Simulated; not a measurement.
As (A7 type, space group R-3m)

```
As
1.0
    1.89173     1.09219     3.36977
   -1.89173     1.09219     3.36977
    0.00000    -2.18438     3.36977
As
2
Direct
  0.23028   0.23028   0.23028
  0.76972   0.76972   0.76972
```

In this cell atom 2 (As, nearest neighbour As at 2.535 Å; its periodic images, 3.8 Å or more away, move with it) is moved by s along Cartesian z, unit vector (0.000, 0.000, 1.000); all other atoms and the cell stay fixed.

Level of theory: PBE-D3(BJ) (plane waves to 420 eV, PAW, scalar-relativistic). k mesh 9×9×9 (Γ-centred), Fermi-Dirac smearing 0.05 eV. Energies are smeared free energies. Compression counts positive. With partly filled bands, energies and forces of such displacements shift with the k mesh and the smearing. F∥ is the force on the atom along that direction. As was relaxed with its symmetry unable to fall. The zero of ΔE is the undisplaced structure.

| s (Å) | ΔE (meV/cell) | P (GPa) | F∥ (eV/Å) |
|---|---|---|---|
| -0.250 | 168 | -4.4 | 0.920 |
| -0.200 | 121 | -3.8 | 0.942 |
| -0.150 | 76 | -3.0 | 0.859 |
| -0.100 | 37 | -2.1 | 0.666 |
| -0.050 | 10 | -1.0 | 0.385 |
| 0.000 | 0 | 0.0 | 0.017 |
| 0.050 | 9 | 1.1 | -0.399 |
| 0.100 | 40 | 2.4 | -0.841 |
| 0.150 | 94 | 3.7 | -1.295 |
| 0.200 | 170 | 5.1 | -1.751 |
| 0.250 | 269 | 6.6 | -2.195 |

What the scan shows:

| Item | Value |
|---|---|
| Energy at s = 0.250 Å | 269 meV/cell |
| Force along the line at s = -0.250 Å | 0.920 eV/Å |
| Symmetry of the curve | not even: the positive side lies higher at ±0.250 Å |
| Shape of the curve | one well within the scanned range, with its minimum at or next to zero displacement; by the symmetry of the A7 structure, an equivalent well lies beyond the negative end |
| Force constant k = d²E/ds² at s = 0 (finite differences) | 7.94 eV/Å² |
| Harmonic estimate at s = 0.250 Å | ½ks² = 248 meV/cell against the computed 269 meV/cell, so the well is stiffer than harmonic there |
| Zone-centre optical wavenumber from k | 240 cm⁻¹ |

(For displaced atoms, the force is minus the slope of the energy, and its curvature is a force constant, which sets phonon frequencies.)
